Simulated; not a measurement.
## AuCu3-type AcAl₃

Level of theory: DFT, PBEsol, scalar-relativistic, no spin polarisation; plane waves to 600 eV with PAW datasets, 8×8×8 k-mesh, Gaussian smearing of 0.05 eV; PAW files: the program's generated set soft_2.

```
Ac Al
1.0
     4.56971    0.00000    0.00000
     0.00000    4.56971    0.00000
     0.00000    0.00000    4.56971
Ac Al
1 3
Cartesian
  0.0000 0.0000 0.0000
  0.0000 2.2849 2.2849
  2.2849 2.2849 0.0000
  2.2849 0.0000 2.2849
```

The cell came from substitution into a structure type; no database entry of this phase was matched, which doesn't show that none exists.

The cell has space group Pm-3m (read at 0.01 Å). In it the stress is -0.01, -0.01, -0.01, 0.00, 0.00, 0.00 GPa and the largest force component 0.000 eV/Å. Each change below starts from this cell, without further relaxation. Stress is in GPa, positive in compression, in the order xx, yy, zz, yz, xz, xy; energies are counted from the cell above and are free energies with the smearing's entropy, which match forces and stress in a metal.

Q: What stress follows from an engineering strain of -2 % in yy, atoms carried along?

A: 0.73, 2.29, 0.73, 0.00, 0.00, 0.00 GPa; the energy changes by 13.3 meV per cell.
The change of the stress over the strain gives a clamped-atom stiffness of about 115 GPa for this component, a secant value that lies under the elastic constant in tension and over it in compression, by several per cent for each per cent of strain.
In a harmonic crystal the energy would rise by V(½Cε² − σ₀ε), with σ₀ the stress of the unstrained cell, = 13.6 meV, which matches.

1 move too small to change the energy by 0.15 meV is left out.

Scalar-relativistic only: spin–orbit splittings of the heavy atoms' levels are missing.

Time and hardware: of two timed runs behind this (PBEsol single point; inputs of 4 atoms), the shorter needed 5.9 s of wall time and the longer 15 s, on 4 threads (processor not recorded). The program was a development build.
